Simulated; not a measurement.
The relaxed structure here is a generated cell of CoSn: the first start was made by placing the elements on the sites of a structure type, and the end was not matched to a known phase here, so it may be hypothetical. Known forms of CoSn include space group No. 191.

A relaxed structure of CoSn. Space group Cmmm (No. 65). All values below come from PBE (plane waves to 420 eV, PAW, scalar-relativistic).

```cif
data_Co6Sn6
_chemical_formula_sum 'Sn6 Co6'
_space_group_name_H-M_alt 'Cmmm'
_space_group_IT_number 65
_space_group_name_Hall '-C 2 2'
_cell_length_a 5.98530
_cell_length_b 8.65060
_cell_length_c 4.18682
_cell_angle_alpha 90.000
_cell_angle_beta 90.000
_cell_angle_gamma 90.000
loop_
_atom_site_label
_atom_site_type_symbol
_atom_site_symmetry_multiplicity
_atom_site_Wyckoff_symbol
_atom_site_fract_x
_atom_site_fract_y
_atom_site_fract_z
_atom_site_occupancy
Sn1 Sn 4 i 0.00000 0.27487 0.00000 1
Co1 Co 4 g 0.22976 0.00000 0.00000 1
Sn2 Sn 2 d 0.50000 0.50000 0.50000 1
Co2 Co 2 c 0.00000 0.50000 0.50000 1
```
(The calculation used a cell of 6 atoms; values per cell refer to that cell.)

```json
{
  "volume_per_atom": "18.06 Å³",
  "density": "8.16 g/cm³",
  "band_gap": "no gap (metallic)",
  "Density of states at the Fermi level": "about 1.4 states/eV/atom (0.05 eV Fermi–Dirac broadening, 10×10×11 k-mesh)",
  "magnetic_moment": "net 0.37 μB/atom, ferromagnetic",
  "shortest_distances": "Co–Sn 2.50 Å; Co–Co 2.65 Å; Sn–Sn 3.02 Å",
  "k-mesh": "10×10×11"
}
```

Spin state reached: ferromagnetic (net 0.37 μB/atom); other spin orders were not run from this start.

The run could not lose the symmetry of its start: the end is stationary, and may be a saddle point rather than a minimum.

It was reached by swapping one Co with one Sn in the 6-atom P6/mmm (No. 191) cell (AFLOW prototype AB_hP6_191_f_ad (B35, as in CoSn)) and relaxing; it lies +0.30 eV/atom against the unswapped cell.
